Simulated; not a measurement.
An unnamed-code run. Input:

Unnamed-code input:
```yaml
crystal:
  lattice:
    - [-1.8944837777, 1.8944837777, 5.5103956056]
    - [1.8944837777, -1.8944837777, 5.5103956056]
    - [1.8944837777, 1.8944837777, -5.5103956056]
  atoms:
    - { symbol: La, position: [0.0, 0.0, 0.0] }
    - { symbol: Fe, position: [0.75, 0.25, 0.5] }
    - { symbol: Fe, position: [0.25, 0.75, 0.5] }
    - { symbol: P, position: [0.6523389229, 0.6523389229, 0.0] }
    - { symbol: P, position: [0.3476610771, 0.3476610771, 0.0] }
kpoints:
  mp_grid: { grid: [15, 15, 15] }
hamiltonian:
  xc: r2scan
  pseudopotentials: { kind: paw }
scf:
  occupations: { method: gaussian, width: 0.05 }
relax:
  f_tol: 0.01
  max_steps: 60
  cell: { stress_tol: 0.015 }
output: { eigenvalues: true }
```

Output (shortened):

```
Relaxation: its limit of steps is 60 (relax.max_steps)
basis.fft_grid_basis auto: the FFT boxes are laid along the combinations [[1, 0, 1], [0, 1, 1], [0, 0, 1]] of the cell's own vectors, 3.789, 3.789 and 6.127 Å …
Pseudopotentials: kind: paw
Pseudopotential: La, paw, valence charge 11
Pseudopotential: Fe, paw, valence charge 16
Pseudopotential: P, paw, valence charge 5
Functional definition: r2SCAN
Crystal: 5 atoms, lattice volume = 79.109 Å³
Basis set: ecut = 500 eV, 2001 PW (Γ), FFT grids on a1+a3, a2+a3, a3, exchange–correlation on 120×120×180 points (64 copies of the dense FFT grid, shifted against one another)
Bands: 32, of which v1, the nominal top of the filled ones, is band 27 counted from 1 (26 counted from 0)
Symmetry: 16 space group operations
Space group: I4/mmm (ITA 139), of the structure as read, at distance tolerance 4.3e-5 Å
k-points: 288 of 3375
PAW frozen core: La, regenerated for the run's functional
PAW frozen core: Fe, regenerated for the run's functional
PAW frozen core: P, regenerated for the run's functional
Initial wavefunctions: pseudopotential atomic-orbital guess
Eigensolver: davidson
Functional: x = r2scan, c = r2scan; τ floored in thin density (d = 2e-4 eV/Å³)
all-band conjugate gradients solve this SCF's bands
SCF 1 converged in 10 iterations: F = -16759.164938 eV  dr2 = 4.07e-9
relax step   1: F+E_penalty+E_count = -16759.16493772 eV  Δ(F+E_penalty+E_count) = +0.000e0 eV  max|allowed force component| = 2.252e-3 eV/Å  Δτ_max = 0.0000 Å  P = +0.011 GPa  Ω = 79.109 Å³  (10 SCF iters, dr2 threshold 1.00e-7 eV, accepted)
density extrapolation: transplant  |δρ|_rms = 4.228e-2 e/Å³  SAD shift = 2.635e-4 e/Å³
Crystal: 5 atoms, lattice volume = 79.121 Å³
Initial density: handed on by an earlier stage of this run
Initial wavefunctions: those handed on with the density
SCF 2 converged in 6 iterations: F = -16759.164933 eV  dr2 = 7.07e-10
relax step   2: F+E_penalty+E_count = -16759.16493306 eV  Δ(F+E_penalty+E_count) = +4.664e-6 eV  max|allowed force component| = 1.384e-3 eV/Å  Δτ_max = 0.0003 Å  P = -0.007 GPa  Ω = 79.121 Å³  energy of the carried Pulay correction = -5.780e-6 eV  (6 SCF …
Crystal: 5 atoms, lattice volume = 79.121 Å³
Initial wavefunctions: pseudopotential atomic-orbital guess (no wavefunctions were taken with the density)
SCF 3 converged in 7 iterations: F = -16759.164939 eV  dr2 = 1.18e-12
relax step   3: F+E_penalty+E_count = -16759.16493932 eV  Δ(F+E_penalty+E_count) = -6.258e-6 eV  max|allowed force component| = 1.386e-3 eV/Å  Δτ_max = 0.0000 Å  P = -0.007 GPa  Ω = 79.121 Å³  stress off target by 9.27e-3 GPa  SCF on the basis re-selected at …
SCF converged after 7 iterations
Free energy (F): -16759.164939 eV
Harris-Foulkes:  -16759.164939 eV  (|F-HF|=7.28e-12)
Internal energy: -16759.160594 eV  (E = F + TS)
E sigma→0 (E₀):  -16759.162767 eV
Entropy (-TS):   -0.004345 eV (-0.869 meV/atom)
Fermi energy:    14.709709 eV
--- Per-component energies (eV) ---
  E_band       = -527.022971
  E_kinetic    = 1058.197694
  E_local      = -7054.405794  (includes V_loc(G=0)·N_el)
  E_nonlocal   = 592.843237
  E_hartree    = 3095.659784
  E_xc         = -483.793702
  E_vxc        = -639.482447  (∫ρ·V_xc dr)
  E_paw        = -9342.274345  (= ΣΔE_a)
  E_vpaw       = -714.621356  (= ΣTr[D̂ρ^β])
  E_aug_tail   = 0.000514  (compensation charges beyond the density's cutoff)
  E_vtau       = 39.125544  (kinetic-family band-sum trace: ∫τ·v_τ [+ j·A + Jᵃ·Aᵃ] dr)
  E_ewald      = -4624.695861
  E_core_change = -0.692122  (= ΣΔE_core)
  E_smearing   = -0.004345  (= −TS)
  E_closure    = 0.000000  (closes the sum)
  Σ components = -16759.164939   (vs F -16759.164939, Δ=0.00e0)
--- Forces (eV/Å), atoms counted from 1 ---
  atom   1  La     0.00000000     0.00000000     0.00000000
  atom   2  Fe     0.00000000     0.00000000     0.00000000
  atom   3  Fe     0.00000000     0.00000000     0.00000000
  atom   4  P      0.00000000     0.00000000    -0.00138558
  atom   5  P      0.00000000     0.00000000     0.00138558
  max |Σ_I F_I| component: 1.39e-17 eV/Å
--- Stress (GPa, compression-positive) ---
       -0.005947       0.000000       0.000000
        0.000000      -0.005947       0.000000
        0.000000       0.000000      -0.009271
  P = ⅓ Tr σ = -0.0071 GPa (-0.071 kbar)
  The stress holds the Pulay correction. Without it, at fixed plane waves, as pw.x and ABINIT print it: P = -0.0848 GPa
  The stress includes an estimate of the error left by incomplete SCF convergence (largest component 0.0000 GPa).
--- Band table (eV; the first three rows and the last of 288) ---
  k-point 0: bands = ["-75.2959", "-75.2705", "-40.1799", "-40.1799", "-40.0536", "-40.0536", "-39.9086", "-39.8784", "-19.0418", "-2.5566", "-2.1045", "-2.1045", "1.2138", "3.8499", "8.3841", "10.4166", "10.4513", "10.4513", "10.8971", "10.8971", "11.6473", …
  k-point 1: bands = ["-75.2953", "-75.2710", "-40.1807", "-40.1739", "-40.0599", "-40.0531", "-39.9079", "-39.8790", "-19.0360", "-2.5401", "-2.1630", "-2.1348", "1.3253", "3.8187", "8.4947", "10.3054", "10.4303", "10.4757", "10.6959", "10.9720", "11.7099", …
  k-point 2: bands = ["-75.2938", "-75.2726", "-40.1830", "-40.1570", "-40.0777", "-40.0515", "-39.9060", "-39.8808", "-19.0195", "-2.4946", "-2.3062", "-2.2193", "1.6241", "3.7421", "8.7538", "9.9888", "10.1915", "10.5089", "10.5484", "11.1102", "11.8488", …
  k-point 287: bands = ["-75.2956", "-75.2708", "-40.1787", "-40.1785", "-40.0552", "-40.0550", "-39.9083", "-39.8787", "-19.0372", "-2.7234", "-2.1493", "-2.0989", "2.1149", "3.0576", "8.9103", "10.0320", "10.2002", "10.5242", "11.0089", "11.0883", …
  band table: 32 of 32 bands, residual norms ≤ 1.0e-3 eV
--- Relaxed structure (2 steps of the walk, 2 accepted, 1 SCFs on fresh bases) ---
  F+E_penalty+E_count = -16759.16493932 eV   max|allowed force component| = 1.386e-3 eV/Å   (the final SCF, on the basis selected at the relaxed cell)
to start a new deck from the relaxed geometry:
  cell:  # Å, volume = 79.1206 Å³
    - [-1.894668887936127, 1.894668887936127, 5.51014115588469]
    - [1.894668887936127, -1.894668887936127, 5.51014115588469]
    - [1.894668887936127, 1.894668887936127, -5.51014115588469]
  atoms:
    - { symbol: La, position: [0.0, 0.0, 0.0] }
    - { symbol: Fe, position: [0.75, 0.24999999999999997, 0.4999999999999999] }
    - { symbol: Fe, position: [0.24999999999999997, 0.75, 0.4999999999999999] }
    - { symbol: P, position: [0.6523626211539012, 0.6523626211539012, 0.0] }
    - { symbol: P, position: [0.3476373788460987, 0.3476373788460987, 0.0] }
```

Cost: about 110 core-seconds (a rough figure) on shared cores.

The workflow started from a Materials Project entry (that database holds measured and hypothetical structures alike); the Crystallography Open Database copy checked does not list it. Its standing as an ambient phase is unchecked. Symmetry was held in the r²SCAN relaxation; whether a distortion lowers the energy is not shown. The run is not spin-polarised. Scalar-relativistic: spin–orbit coupling is off unless named, which matters more the heavier the elements.

Potentials: the later of the program's two PAW sets.

The unnamed code is a plane-wave DFT program.
